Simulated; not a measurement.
YN (rock salt)

```yaml
crystal:
  lattice:
    - [0.00000, 4.85611, 4.85611]
    - [2.42806, 2.42806, 4.85611]
    - [2.42806, 2.42806, 0.00000]
  atoms:
    - { symbol: Y, position: [0.00000, 0.50000, 0.50000] }
    - { symbol: Y, position: [0.50000, 0.50000, 0.50000] }
    - { symbol: N, position: [0.00000, 0.00000, 0.00000] }
    - { symbol: N, position: [0.50000, 0.00000, 0.00000] }
```

The atoms are displaced by Q × the pattern below (from a DFPT mode at X = (0.5, 0.5, 0.0), largest move 1; Q in Å), at fixed cell. (q is in reciprocal vectors of the primitive cell; the cell shown is doubled to hold the pattern.)

| atom | x | y | z |
|---|---|---|---|
| Y1 | 0.000 | 0.000 | 0.088 |
| Y2 | 0.000 | 0.000 | -0.088 |
| N3 | 0.000 | 0.000 | 1.000 |
| N4 | 0.000 | 0.000 | -1.000 |

Level of theory: PBEsol (plane waves to 420 eV, PAW, scalar-relativistic). k mesh 12×12×12 (Γ-centred), Fermi-Dirac smearing 0.05 eV. The energy includes the smearing's −TS. The relaxation of YN began in Pnma and ended in this group. YN is run without spin polarisation. YN was relaxed with its symmetry unable to fall. ΔE is measured from the undisplaced structure.

```
Q (Å)   ΔE (meV/cell)
------  -------------
-0.180            349
-0.120            154
-0.060             38
0.000               0
0.060              38
0.120             154
0.180             349
```

### Question
Which DFPT wavenumber at X = (0.5, 0.5, 0.0) belongs to this mode?
A. 443 cm⁻¹
B. 234 cm⁻¹
C. 164 cm⁻¹

### Answer
A, 443 cm⁻¹. The curvature of the scan gives 443 cm⁻¹

(For displaced atoms, the force is minus the slope of the energy, and its curvature is a force constant, which sets phonon frequencies.)
